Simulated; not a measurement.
Sheets of one type (P-4m2), the unnamed program at the r²SCAN+D4 level (PAW); HSE06 gaps on those cells.

```
layer  a (Å)  thickness (Å)
-----  -----  -------------
Sn     6.631           0.51
Ge     5.649           0.28
Bi       [?]            [?]
P      4.830           1.40
```

### Question
Complete the blanks.

### Answer

- Bi, a (Å): 6.745
- Bi, thickness (Å): 2.09

All cells were relaxed under the symmetry of their starts (and spin orders); stability against distortions was not tested throughout. Scalar-relativistic: spin–orbit coupling is off unless named, which matters more the heavier the elements. Constructed layers (a layer type filled with these elements): Sn, P-4m2 layer; Ge, P-4m2 layer; Bi, P-4m2 layer; P, P-4m2 layer.

Potentials: the later of the program's two PAW sets.
